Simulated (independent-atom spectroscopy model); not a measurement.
**Sc₆Al₁₆Ru₇: ion backscattering**

Material: Sc₆Al₁₆Ru₇, density 4.939 g/cm³ (from a DFT-relaxed cell). Calculated for a thin film: kinematic factor at the mean atomic weight, Rutherford cross section in the laboratory frame with L'Ecuyer screening, area = atoms × cross section. Energy loss, isotope splitting and nuclear resonances are left out, resolution is ideal, and atoms about as light as the ion give no peak.

Conditions: 2 MeV ⁴He ions, scattering angle 170°.

```tsv
energy (keV)	assignment	relative intensity	kinematic factor	cross section (b/sr)
1105	Al	19.3	0.5525	0.212
1403	Sc	19.4	0.7016	0.569
1709	Ru	100.0	0.8545	2.52
```

Problem. How do the shares of the listed intensity compare with the atomic fractions?

Solution. Ru: 72.1 % of the intensity, 24.1 % of the atoms; Sc: 14.0 % of the intensity, 20.7 % of the atoms; Al: 13.9 % of the intensity, 55.2 % of the atoms. The Rutherford cross section grows roughly as Z².
